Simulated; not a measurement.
Mg$_{2}$Sn (fluorite or antifluorite type, Fm-3m), DFT-r²SCAN with PAW potentials, all energies at zero smearing, with the estimated change up to a 700 eV cutoff added, with one set of potentials and settings (totals compare only within such a set). Cell of 3 atoms (1 Sn, 2 Mg): -9892.232 eV.

```json
[
 {"element": "Sn", "reference phase": "Fd-3m, 2 atoms in the cell", "E (eV/atom)": "-6038.6401"},
 {"element": "Mg", "reference phase": "P6_3/mmc, 2 atoms in the cell", "E (eV/atom)": "-1926.4086"}
]
```

Formation energy per atom, worked out: (-9892.232 − 1×(-6038.6401) − 2×(-1926.4086))/3 = -0.258 eV/atom (-25 kJ per mol of atoms), at 0 K, without zero-point energy or fitted corrections.

The cell was relaxed with r²SCAN under the symmetry of its start; of distortions, only those at the zone centre were tested. The references are the lowest solids computed at this level, not always the standard phases. Scalar-relativistic: spin–orbit coupling is off unless named, which matters more the heavier the elements.

Potentials: the later of the program's two PAW sets.
